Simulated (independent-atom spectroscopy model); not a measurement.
Electron backscattering and penetration of NdAs₂Pd₂

Material: NdAs₂Pd₂, density 8.814 g/cm³ (from a DFT-relaxed cell). Simulated by single-scattering Monte Carlo in a thick homogeneous target (6000 tracks per energy, so values carry statistical noise): Dirac partial-wave elastic cross sections of free atoms and continuous slowing down by the Joy-Luo formula, without straggling or secondary electrons. Tracks are followed down to 3 % of the beam energy or 100 eV, whichever is larger.

Input settings:

```yaml
task: "sem"
elements: ["Nd", "As", "Pd"]
counts: [1, 2, 2]
density: 8.814   # g/cm^3
beam_energy: [2, 5, 20]   # keV
tilt: 0   # deg
```

Beam tilt 0° from the normal.

```csv
beam (keV),backscatter coefficient,mean exit energy / beam energy,depth holding 99 % of tracks (nm),median deposition depth (nm),radius holding 90 % of exits (nm)
2,0.37,0.71,36,10,15
5,0.37,0.73,120,36,60
20,0.38,0.73,1100,320,590
```

Run: 1.0 s of CPU time on 1 thread of Intel(R) Xeon(R) Processor @ 2.60GHz (shared host), peak memory 0.87 GiB.
